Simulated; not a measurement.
# Calculated with an electronic-structure code: TiCd, settings compared

Input:

```yaml
crystal:
  lattice:
    - [2.934556, 0.0, 0.0]
    - [0.0, 2.934556, 0.0]
    - [0.0, 0.0, 9.048213]
  atoms:
    - { symbol: Ti, position: [0.0, 0.5, 0.608] }
    - { symbol: Ti, position: [0.5, 0.0, 0.392] }
    - { symbol: Cd, position: [0.0, 0.5, 0.13] }
    - { symbol: Cd, position: [0.5, 0.0, 0.87] }
  symmetry: { tolerance: 0.0003 }
kpoints:
  mp_grid: { grid: [6, 6, 2], shift: [0, 0, 0] }
magnetization:
  spin_polarized: false
scf:
  occupations: { method: fermi_dirac }
hamiltonian:
  pseudopotentials: { kind: paw }
  xc: pbe
basis:
  ecutwfc: 420
output:
  forces: true
  stress: true
  eigenvalues: true
relax:
  max_steps: 40
  cell: {}
```

Launch command:

```bash
dft run input.yaml --threads 1 --pin off --max-ram 2560MiB --backend cpu --events-out ev --progress --plain --runs-dir out
```

Origin of the cell: a database entry, scaled a little.

The smearing width isn't typed, so it takes its default of 0.1 eV.

Output of this run (shortened):

```
Pseudopotentials: kind: paw
Pseudopotential: Ti, paw, valence charge 12, recommended cutoff 420 eV (normal), Ti.paw
Pseudopotential: Cd, paw, valence charge 20, recommended cutoff 420 eV (normal), Cd.paw
Functional definition: PBE
  exchange = pbe_x(kappa = kappa, mu = beta*pi^2/3)
  correlation = pbe_c(beta = beta)
Crystal: 4 atoms, lattice volume = 77.920 Å³
Basis set: ecut = 420 eV, 1499 PW (Γ), exchange–correlation on 40×40×128 points (8 copies of the dense FFT grid, shifted against one another)
Bands: 39, of which v1, the nominal top of the filled ones, is band 32 counted from 1 (31 counted from 0)
Symmetry: 16 space group operations
Space group: P4/nmm (ITA 129), of the structure as read, at distance tolerance 1.3e-3 Å
k-points: 20 of 72
[… 4 lines left out …]
Initial density: superposition of atomic densities (neutral atoms: chi_scale 0, normalization atom), corrected by the library's trained network
Functional: x = pbe(κ = 0.804, μ = 0.219515), c = pbe(β = 0.066725)
SCF iter   1: F=—  HF=-21508.522492 eV  Δρ=4.90e-3  dr2=3.91e-2
SCF iter   2: F=—  HF=-21508.520500 eV  Δρ=2.55e-3  dr2=1.20e-2
SCF iter   3: F=—  HF=-21508.519600 eV  Δρ=5.87e-4  dr2=9.76e-4
SCF iter   4: F=—  HF=-21508.519492 eV  Δρ=1.84e-4  dr2=6.53e-5
SCF iter   5: F=—  HF=-21508.519505 eV  Δρ=6.67e-5  dr2=8.12e-6
SCF iter   6: F=—  HF=-21508.519505 eV  Δρ=2.12e-5  dr2=1.45e-6
SCF iter   7: F=-21508.519505 eV  HF=-21508.519505 eV  Δρ=5.64e-6  dr2=3.93e-8
relax step   1: F+E_penalty+E_count = -21508.519505 eV  Δ(F+E_penalty+E_count) = +0.000e0 eV  max|allowed force component| = 2.886e-1 eV/Å  Δτ_max = 0.0000 Å  P = -1.269 GPa  Ω = 77.920 Å³  ( […]
relax step   2: F+E_penalty+E_count = -21508.527331 eV  Δ(F+E_penalty+E_count) = -7.826e-3 eV  max|allowed force component| = 2.243e-1 eV/Å  Δτ_max = 0.0849 Å  P = +1.611 GPa  Ω = 75.694 Å³ […]
relax step   3: F+E_penalty+E_count = -21508.540729 eV  Δ(F+E_penalty+E_count) = -1.340e-2 eV  max|allowed force component| = 1.006e-2 eV/Å  Δτ_max = 0.0355 Å  P = -0.153 GPa  Ω = 76.972 Å³ […]
relax step   4: F+E_penalty+E_count = -21508.540862 eV  Δ(F+E_penalty+E_count) = -1.329e-4 eV  max|allowed force component| = 2.189e-3 eV/Å  Δτ_max = 0.0014 Å  P = -0.011 GPa  Ω = 76.841 Å³ […]
relax step   5: F+E_penalty+E_count = -21508.540543 eV  Δ(F+E_penalty+E_count) = +3.184e-4 eV  max|allowed force component| = 2.195e-3 eV/Å  Δτ_max = 0.0000 Å  P = -0.009 GPa  Ω = 76.841 Å³  stress off target by 1.97e-2 GPa […]
SCF 5 converged in 6 iterations: F = -21508.540543 eV  dr2 = 1.02e-11
basis re-selected at this cell: Δ(F+E_penalty+E_count) = +3.184e-4 eV, ΔP = +0.003 GPa vs the last step (what re-selecting the basis moved, of the pressure what is left beyond the Pulay corre […]
SCF converged after 6 iterations
Free energy (F): -21508.540543 eV
Harris-Foulkes:  -21508.540543 eV  (|F-HF|=1.46e-11)
Internal energy: -21508.434604 eV  (E = F + TS)
E sigma→0 (E₀):  -21508.487574 eV
Entropy (-TS):   -0.105939 eV (-26.485 meV/atom)
Fermi energy:    14.392945 eV
--- Per-component energies (eV) ---
  E_band       = -1095.008792
  E_kinetic    = 1553.061776
  E_local      = -7987.417513  (includes V_loc(G=0)·N_el)
  E_nonlocal   = 79.700547
  E_hartree    = 3681.984896
  E_xc         = -549.856261
  E_vxc        = -689.182333  (∫ρ·V_xc dr)
  E_paw        = -10257.472281  (= ΣΔE_a)
  E_vpaw       = -1415.141464  (= ΣTr[D̂ρ^β])
  E_aug_tail   = 0.000246  (compensation charges beyond the density's cutoff)
  E_ewald      = -8028.436015
  E_smearing   = -0.105939  (= −TS)
  Σ components = -21508.540543   (vs F -21508.540543, Δ=0.00e0)
--- Forces (eV/Å), atoms counted from 1 ---
  atom   1  Ti    -0.000000     0.000000    -0.002195
  atom   2  Ti    -0.000000     0.000000     0.002195
  atom   3  Cd     0.000000     0.000000    -0.000549
  atom   4  Cd     0.000000     0.000000     0.000549
  max |Σ_I F_I| component: 0.0 eV/Å
--- Stress (GPa, compression-positive) ---
       -0.019747       0.000000       0.000000
        0.000000      -0.019747       0.000000
        0.000000       0.000000       0.013495
  P = ⅓ Tr σ = -0.0087 GPa (-0.087 kbar)
--- Relaxed structure (4 steps of the walk, 4 accepted, 1 SCFs on fresh bases) ---
  F+E_penalty+E_count = -21508.540543 eV   max|allowed force component| = 2.195e-3 eV/Å   (the final SCF, on the basis selected at the relaxed cell)
  cell:  # Å, volume = 76.8415 Å³
    - [2.907395, 0.0, 0.0]
    - [0.0, 2.907395, 0.0]
    - [0.0, 0.0, 9.090498]
  atoms:
    - { symbol: Ti, position: [0.0, 0.5, 0.608436] }
    - { symbol: Ti, position: [0.5, 0.0, 0.391564] }
    - { symbol: Cd, position: [0.0, 0.5, 0.135311] }
    - { symbol: Cd, position: [0.5, 0.0, 0.864689] }
```

The same input was run again with these changes:

1. `scf.lower_state_search` default → light; `hamiltonian.dispersion` default → d4; `hamiltonian.hubbard` default → { sites: [{ species: Ti, l: d, u_eff: 4.0 }], double_counting: fll }
2. `hamiltonian.dispersion` default → d3bjatm; `scf.lower_state_search` default → "off"
3. `hamiltonian.hubbard` default → { sites: [{ species: Ti, l: d, u_eff: 3.0 }], double_counting: fll }; `basis.ecutwfc` 420 → "600 eV"; `accuracy` default → low

```csv
run,end,SCF iterations,volume (Å³/atom),max force component (eV/Å),moment (μB),ΔE(σ→0) (meV/atom)
base,converged,33,19.21,0.002,–,0
1,converged,43,19.22,0.002,–,–
2,converged,43,18.37,0.001,–,–
3,converged,36,19.62,0.002,–,–
```

Energies are compared only where functional, datasets, charge and starting cell are the same.


Caveats of the base run: no moments, though an odd count or open d shells may carry them; the k mesh is coarse if the cell is a metal; the relaxation held the start's symmetry, so the end may be a saddle point.

The base run ran for 16 s on 1 thread of Arm Neoverse V1, with other jobs on the host, peak memory 0.37 GiB, from the program's own first density.
